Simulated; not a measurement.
MgGa2O4 (ordered normal spinel, Fd-3m, with all Ga on octahedral sites; the real material is largely inverse) under volume change, DFT-r²SCAN with PAW potentials, shape and atoms relaxed at each volume.

```csv
V (Å³/atom),E − E(relaxed) (meV/atom),P (GPa),gap on the k-mesh (eV)
9.425,57.4,21.46,4.94
9.736,24.1,13.13,4.64
10.047,5.7,6.03,4.37
10.357,0.0,-0.01,4.10
10.668,5.2,-5.17,3.86
10.979,___,___,___
11.290,___,___,___
```

### Question
Fill in the missing entries.

### Answer

- 10.979, E − E(relaxed) (meV/atom): 19.6
- 10.979, P (GPa): -9.57
- 10.979, gap on the k-mesh (eV): 3.62
- 11.290, E − E(relaxed) (meV/atom): 41.9
- 11.290, P (GPa): -13.31
- 11.290, gap on the k-mesh (eV): 3.40

### Question
What does a third-order Birch–Murnaghan fit give for V₀, B₀ and B′?

### Answer
V₀ = 10.36 Å³/atom, B₀ = 186 GPa, B′ = 4.3.

### Question
How does the gap respond to pressure near equilibrium?

### Answer
dE_g/d ln V ≈ -8.5 eV, so dE_g/dP = −(dE_g/d ln V)/B₀ ≈ 46 meV/GPa (for the gap sampled on this mesh).

Symmetry was held in the r²SCAN relaxation; of distortions, only those at the zone centre were tested. Spin–orbit coupling is left out wherever it is not named.

Potentials: the later of the program's two PAW sets.
